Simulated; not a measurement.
Relaxed-ion elastic tensor of YNbN₃ (cubic perovskite, Pm-3m) in GPa (Voigt order), PBEsol (plane waves, PAW); density 5.76 g/cm³, 12.90 Å³ per atom.

```
 431  99.0  99.0   0.0   0.0   0.0
99.0   431  99.0   0.0   0.0   0.0
99.0  99.0   431   0.0   0.0   0.0
 0.0   0.0   0.0  55.2   0.0   0.0
 0.0   0.0   0.0   0.0  55.2   0.0
 0.0   0.0   0.0   0.0   0.0  55.2
```

Problem. Is the crystal mechanically stable?

Solution. Yes: the smallest eigenvalue of C is 55.2 GPa.

Problem. Work out the Voigt, Reuss and Hill averages.

Solution. K_V = 210, K_R = 210, K_H = 210; G_V = 99.6, G_R = 75.3, G_H = 87.5 GPa.

Problem. Give Young's modulus, Poisson's ratio, Pugh's ratio and the universal anisotropy index.

Solution. E = 9KG/(3K + G) = 230 GPa; ν = 0.32; K/G = 2.40 (ductile by the Pugh limit of 1.75); A_U = 5G_V/G_R + K_V/K_R − 6 = 1.61.

Problem. Estimate the sound speeds and the Debye temperature.

Solution. v_l = √((K + 4G/3)/ρ) = 7530 m/s, v_t = √(G/ρ) = 3900 m/s, mean 4360 m/s; Θ = (h/k)(3n/4πV)^(1/3) v_m = 554 K.

Problem. Give the Zener ratio and Young's modulus along [100], [110] and [111].

Solution. A = 2C44/(C11 − C12) = 0.33; 1/E = S11 − 2(S11 − S12 − S44/2)Γ with Γ = 0, 1/4, 1/3 gives 394, 180, 152 GPa.

The start of the workflow was typed in or built on a structure type; neither database checked (COD, Materials Project) lists it. Its standing as an ambient phase is unchecked. The PBEsol relaxation kept the symmetry of its start. At this level the phase is dynamically unstable (imaginary phonons). The workflow began spin-polarised and lost its moments. As this level gives no gap, shear constants depend on the k-mesh and smearing (Fermi–Dirac, 0.1 eV here).

Potentials: the earlier of the program's two PAW sets. The files were generated under PBE; for other functionals the program regenerates the frozen cores, and for LDA and PBEsol the local potential too.
